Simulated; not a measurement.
Starting cell, SbO2 (space group C2/c):

```
SbO2
1.0
    5.97415    -2.41386     0.00000
    5.97415     2.41386     0.00000
   -1.41515     0.00000     5.14582
Sb O
4 8
Direct
  0.27698   0.72302   0.75000
  0.72302   0.27698   0.25000
  0.00000   0.50000   0.00000
  0.50000   0.00000   0.50000
  0.31908   0.49389   0.03168
  0.68092   0.50611   0.96832
  0.50611   0.68092   0.46832
  0.49389   0.31908   0.53168
  0.75340   0.87040   0.83429
  0.24660   0.12960   0.16571
  0.12960   0.24660   0.66571
  0.87040   0.75340   0.33429
```

A phonon eigenvector at Γ is frozen into this cell: atom i moves by Q times the vector below, so Q is the largest atomic displacement, in Å. The cell is held.

```csv
atom,x,y,z
Sb1,-0.015,0.000,-0.081
Sb2,0.015,0.000,0.081
O5,0.395,0.718,0.573
O6,-0.395,-0.718,-0.573
O7,0.395,-0.718,0.573
O8,-0.395,0.718,-0.573
O9,0.323,0.081,0.108
O10,-0.323,-0.081,-0.108
O11,0.323,-0.081,0.108
O12,-0.323,0.081,-0.108
```

Atoms not listed stay in place.

All values below come from LDA (plane waves to 420 eV, PAW, scalar-relativistic). k mesh 6×6×5 (Γ-centred), Fermi-Dirac smearing 0.05 eV. SbO2 was relaxed with its symmetry unable to fall. Spin-orbit coupling is left out, though Sb is heavy. This is one of several known forms of SbO2; the measured ambient cells at hand have space group No. 33.

At one point of the scan the forces (eV/Å) are:

```tsv
atom	Fx	Fy	Fz
Sb1	-0.056	-0.086	-0.346
Sb2	0.056	0.086	0.346
Sb3	0.000	0.000	0.000
Sb4	0.000	0.000	0.000
O5	0.226	0.420	0.329
O6	-0.226	-0.420	-0.329
O7	0.202	-0.434	0.355
O8	-0.202	0.434	-0.355
O9	0.201	0.059	0.011
O10	-0.201	-0.059	-0.011
O11	0.173	-0.039	0.103
O12	-0.173	0.039	-0.103
```

Q: Which point is it?
(A) Q = -0.120 Å
(B) Q = -0.030 Å
(C) Q = -0.180 Å
(D) Q = -0.060 Å

A: C, Q = -0.180 Å

(For displaced atoms, the force is minus the slope of the energy, and its curvature is a force constant, which sets phonon frequencies.)
